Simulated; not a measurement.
# One relaxed cell of SrGa₂Te₄ at several levels

A database entry relaxed whole under r2SCAN at zero pressure (Cccm, No. 66):

```
Sr Ga Te
1.0
     3.38641   -5.89289    0.00000
     3.38641    5.89289    0.00000
     0.00000    0.00000   11.84759
Sr Ga Te
2 4 8
Direct
  0.50000 0.50000 0.25000
  0.50000 0.50000 0.75000
  0.75767 0.23965 0.00000
  0.24233 0.76035 0.00000
  0.23965 0.75767 0.50000
  0.76035 0.24233 0.50000
  0.00000 0.50000 0.32838
  0.50000 0.00000 0.17162
  0.00000 0.50000 0.67162
  0.50000 0.00000 0.82838
  0.81400 0.65677 0.00000
  0.18600 0.34323 0.00000
  0.65677 0.81400 0.50000
  0.34323 0.18600 0.50000
```

Its volume is 33.78 Å³ an atom, +3.8 % against the entry's 32.54, a cell as deposited in COD (1982).

Single points on this cell with plane-wave PAW DFT (r2SCAN 500 eV, hybrids 420 eV; fermi-dirac occupations of width 0.020 eV; no moments): r2SCAN on a 6×6×4 Γ-centred mesh; r2SCAN with spin-orbit coupling on a 4×4×2 Γ-centred mesh.

Problem. What does each level give for gap and charges?

Solution. The runs give:

```tsv
level	gap (eV), or kind	pressure (GPa)	Bader charge of Sr (e)	Bader charge of Ga (e)	Bader charge of Te (e)
r2SCAN	0.78	0.0	+1.53	+0.72	-0.74
r2SCAN with spin-orbit coupling	0.63	0.1	+1.53	+0.71	-0.74
```

Under r2SCAN the gap is 0.78 eV, over mesh and band path. Spin-orbit coupling moves the r2SCAN gap by -0.15 eV.

Caveats: the relaxation kept the start's symmetry; pressure is positive in compression.

Cost: 3 timed runs behind this (inputs of 14 atoms) took 3.3 to 21 min of wall time each, on 4 threads of Intel Xeon Platinum 8259CL (Skylake/Cascade Lake). Launch command: `dft run input.yaml --threads 4 --pin off --max-ram 10240MiB --backend cpu --events-out ev --progress --plain --runs-dir out`. The hosts were shared, so the times are rough. The program was a development build.
